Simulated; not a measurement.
TePb (rock salt, Fm-3m), PBE in a plane-wave PAW code. The conduction-band minimum lies at L, with 4 equivalent valleys. Second derivatives d²E/dk² of the lowest band at one valley (eV·Å²), along Cartesian directions:

```json
[
 {"direction": "[100]", "d²E/dk²": "55.99"},
 {"direction": "[010]", "d²E/dk²": "55.99"},
 {"direction": "[001]", "d²E/dk²": "55.99"},
 {"direction": "[110]", "d²E/dk²": "40.56"},
 {"direction": "[101]", "d²E/dk²": "72.29"},
 {"direction": "[011]", "d²E/dk²": "72.29"}
]
```

Problem. Find the principal effective masses, the density-of-states mass and the conductivity mass.

Solution. Off-diagonal terms follow from H_xy = H[110] − (H_xx + H_yy)/2, and m*/mₑ = 7.620 eV·Å² over each eigenvalue: 0.10, 0.11, 0.32. One valley's DOS mass (m₁m₂m₃)^(1/3) = 0.15, conductivity mass 3/(Σ 1/mᵢ) = 0.14 mₑ.

Problem. What effective density of states Nc follows at 300 K for parabolic valleys?

Solution. Nc = 2.509e19 × 4 × (0.15)^(3/2) ≈ 5.8e18 cm⁻³.

Symmetry was held in the PBE relaxation. The volume moved by -18 % from the start of the relaxation. Spin–orbit coupling is left out wherever it is not named.

Potentials: the later of the program's two PAW sets.

Edges and masses are those of Kohn–Sham bands, whose gap is no quasiparticle gap.
